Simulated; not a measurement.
**Question.** TaS₂ (CdI2 type, space group No. 164) is relaxed with DFT-LDA with PAW potentials. What lattice parameters of the conventional cell result?

**Answer.** a = 3.291 Å, c = 5.724 Å.

**Question.** Give the free coordinates with the occupied sites.

**Answer.** In one choice of origin and axes:

```tsv
atom	site	symmetry	x	y	z
Ta	1a	-3m.	0.0000	0.0000	0.0000
S	2d	3m.	0.3333	0.6667	0.2685
```

**Question.** Is it a metal or does it have a gap at this level?

**Answer.** No gap at this level.

Space group P-3m1 (CdI2 type). This is a known high-temperature phase of the composition, computed here at zero pressure and temperature. The cell was relaxed with LDA under the symmetry of its start; its stability against distortions is not shown here. No spin polarisation was allowed. A crystal of weakly bound layers computed without a dispersion correction: the cell and the soft elastic constants depend strongly on that. With an odd number of electrons in the cell and no spin polarisation, the count alone makes it a metal. Scalar-relativistic: spin–orbit coupling is off unless named, which matters more the heavier the elements.

Potentials: the earlier of the program's two PAW sets. The files were generated under PBE; for other functionals the program regenerates the frozen cores, and for LDA and PBEsol the local potential too.
